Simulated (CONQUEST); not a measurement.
Worked example: self-consistent single point of TiO₂ (I4_1/amd, 12 atoms in the cell; from Materials Project mp-390, changed as shown) in CONQUEST.

Computed with PBE, numerical atomic orbitals double-zeta with polarisation (the shipped basis), PseudoDojo norm-conserving potentials made for PBE in CONQUEST.

The change in words: volume scaled by 0.98. Reference geometry (I4_1/amd):
```
TiO2
1.0
    3.78254     0.00000     0.00000
    0.00000     3.78254     0.00000
    0.00000     0.00000     9.61502
Ti O
4 8
Direct
  0.00000   0.00000   0.00000
  0.00000   0.50000   0.25000
  0.50000   0.50000   0.50000
  0.50000   0.00000   0.75000
  0.00000   0.50000   0.45715
  0.00000   0.00000   0.20715
  0.50000   0.50000   0.29285
  0.00000   0.50000   0.04285
  0.50000   0.00000   0.95715
  0.50000   0.50000   0.70715
  0.00000   0.00000   0.79285
  0.50000   0.00000   0.54285
```

Reference input (self-consistent single point, DFT, PBE, numerical atomic orbitals double-zeta with polarisation (the shipped basis), PseudoDojo norm-conserving potentials made for PBE): basis = DZP; Diag.MPMeshX, Y, Z = 5 5 2; potentials = PseudoDojo norm-conserving PBE; Grid.GridCutoff = 140 Ha; DM.SolutionMethod = diagon; Diag.SmearingType = 1; Diag.kT = 0.000367 Ha; Diag.GammaCentred = true; Diag.MPOrder = 0; minE.SCTolerance = 1.0e-06; SC.MaxIters = 100; SC.LinearMixingFactor = 0.3. This run's input differs from it in these lines:

```diff
@@ -29,5 +29,5 @@
 # file: input.coords
-     7.147964655      0.000000000      0.000000000
-     0.000000000      7.147964655      0.000000000
-     0.000000000      0.000000000     18.169754483
+     7.099988289      0.000000000      0.000000000
+     0.000000000      7.099988289      0.000000000
+     0.000000000      0.000000000     18.047799118
 12
```

Log, with long lists cut:

```
    new_SC_potl: Starting.  Tolerance:  0.10000E-05

    PulayMixSC: Starting Pulay mixing, A_up =  0.300 A_dn =  0.300
    PulayMixSC: Spin non-polarised calculation.
          Harris-Foulkes Energy            :      -370.916057331433535 Ha
          (TS=0 as O(N) or entropic contribution is negligible)
          DFT Total Energy                 :      -368.850811581252799 Ha
          Total number of electrons        :        96.000000000003809
    PulayMixSC: Pulay iteration     1 residual:              0.71530E-02
          Harris-Foulkes Energy            :      -370.317601468893997 Ha
   [... lines left out ...]
          (TS=0 as O(N) or entropic contribution is negligible)
          DFT Total Energy                 :      -370.310138455918604 Ha
          Total number of electrons        :        96.000058527685638
    PulayMixSC: Pulay iteration     7 residual:              0.56389E-05
          Harris-Foulkes Energy            :      -370.310138925074568 Ha
          (TS=0 as O(N) or entropic contribution is negligible)
          DFT Total Energy                 :      -370.310138922545434 Ha
          Total number of electrons        :        96.000058483397666
    PulayMixSC: Pulay iteration     8 residual:              0.77801E-06
    PulayMixSC: Reached SCF tolerance of  0.77801E-06 after      8 iterations
      | Number of electrons      =        96.000058
      |* band energy as 2Tr[K.H] =       -91.136388789619289 Ha
      |  screened ion-ion energy =      -286.145889288485478 Ha
      |  Ha correction           =        -1.050436833459733 Ha
      |  XC correction           =         8.022509570846893 Ha
      |* Harris-Foulkes energy   =      -370.310138925074568 Ha
      |* DFT total energy        =      -370.310138922545434 Ha
      |  estimated accuracy      =        -0.000000002529134 Ha

    force: Forces on atoms (Ha/a0)
    force:  Atom   X              Y              Z
    force:     1  -0.0000000000   0.0000000000  -0.0000000000
    force:     2  -0.0000000000  -0.0000000000   0.0000000000
   [... lines left out ...]
    force:    12  -0.0000000000  -0.0000000000  -0.0015853540

    force: Maximum force :        0.00158535(Ha/a0) on atom        11 in z direction
    force: Force Residual:        0.00129444 Ha/a0
    force: Total stress:        -10.66180401   -10.66180401    -9.77589473 GPa
    force: Average pressure:     10.36650092 GPa

    force: Finished force
    get_E_and_F: Change in energy during last step of electronic optimisation:  0.27592E-06
```

The run converged in 8 iterations. CONQUEST prints the stress tensor with tension positive. Against the reference run the free energy goes up by 11.3 meV/atom and the pressure goes from 5.35 to 10.37 GPa.

The program uses no crystal symmetry, so grid and mesh can part values that symmetry would make equal. The atom-centred basis is finite, which shifts total energies and pressures against plane waves. The structure comes from a collection of computed structures, made at another level of theory; the collection holds predicted forms beside known ones.

Cost on one core: around 100 core-seconds (rough).
